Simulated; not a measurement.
RuSe2:
```yaml
crystal:
  lattice:
    - [5.97084, 0.00000, 0.00000]
    - [0.00000, 5.97084, 0.00000]
    - [0.00000, 0.00000, 5.97084]
  atoms:
    - { symbol: Ru, position: [0.00000, 0.50000, 0.50000] }
    - { symbol: Ru, position: [0.50000, 0.50000, 0.00000] }
    - { symbol: Ru, position: [0.50000, 0.00000, 0.50000] }
    - { symbol: Ru, position: [0.00000, 0.00000, 0.00000] }
    - { symbol: Se, position: [0.38029, 0.11971, 0.88029] }
    - { symbol: Se, position: [0.61971, 0.88029, 0.11971] }
    - { symbol: Se, position: [0.11971, 0.88029, 0.38029] }
    - { symbol: Se, position: [0.88029, 0.11971, 0.61971] }
    - { symbol: Se, position: [0.88029, 0.38029, 0.11971] }
    - { symbol: Se, position: [0.11971, 0.61971, 0.88029] }
    - { symbol: Se, position: [0.61971, 0.61971, 0.61971] }
    - { symbol: Se, position: [0.38029, 0.38029, 0.38029] }
```

Relaxed with r²SCAN. Special points in fractions of this cell's reciprocal vectors: Γ (0.000, 0.000, 0.000); X (0.000, 0.500, 0.000); M (0.500, 0.500, 0.000); R (0.500, 0.500, 0.500); X1 (0.500, 0.000, 0.000).

List the band energies nearest the valence-band maximum at these points for r²SCAN in a plane-wave PAW code.

In eV from the valence-band maximum; about four levels below and three above (degenerate sets whole), none deeper than 8.9 eV; points with the same levels are listed once.

```csv
k,below,above
Γ,-0.38 -0.31 -0.31 -0.31,0.50 2.08 2.08 2.08
X,-0.21 -0.21 -0.03 -0.03,1.97 1.97 2.01 2.01
M,-0.16 -0.16 -0.16 -0.16,2.20 2.20 2.20 2.20
R,-0.72 -0.72 -0.72 -0.72,1.87 1.87 1.87 1.87
```

Space group Pa-3. The first step of the workflow began from a Materials Project structure, measured or hypothetical; the Crystallography Open Database files this formula in space group No. 205, but the cells were not matched. Its standing as an ambient phase is unchecked. Symmetry was held in the r²SCAN relaxation; its stability against distortions is not shown here. No spin polarisation was allowed. Spin–orbit coupling is left out wherever it is not named.

Potentials: the later of the program's two PAW sets.
